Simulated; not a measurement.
Problem. HfO$_{2}$ in space group Pbca (No. 61; Hf on 8c, O on 8c, O on 8c) is relaxed with DFT-PBEsol with PAW potentials. What lattice parameters of the conventional cell result?

Solution. a = 5.046 Å, b = 9.983 Å, c = 5.219 Å.

Problem. Give the free coordinates with the occupied sites.

Solution. In one choice of origin and axes:

```json
[
 {"atom": "Hf", "site": "8c", "symmetry": "1", "x": "0.2542", "y": "0.1153", "z": "0.0357"},
 {"atom": "O", "site": "8c", "symmetry": "1", "x": "0.4975", "y": "0.4768", "z": "0.2384"},
 {"atom": "O", "site": "8c", "symmetry": "1", "x": "0.1278", "y": "0.2097", "z": "0.3751"}
]
```

Problem. Is it a metal or does it have a gap at this level?

Solution. A gap of 4.23 eV, indirect.

The first step of the workflow began from a Materials Project structure, measured or hypothetical; the Crystallography Open Database files this formula in space group No. 61, but the cells were not matched. It is not the phase usual at ambient conditions (space group No. 14, 29). The PBEsol relaxation kept the symmetry of its start; its stability against distortions is not shown here. No spin polarisation was allowed. Scalar-relativistic: spin–orbit coupling is off unless named, which matters more the heavier the elements.

Potentials: the earlier of the program's two PAW sets. The files were generated under PBE; for other functionals the program regenerates the frozen cores, and for LDA and PBEsol the local potential too.
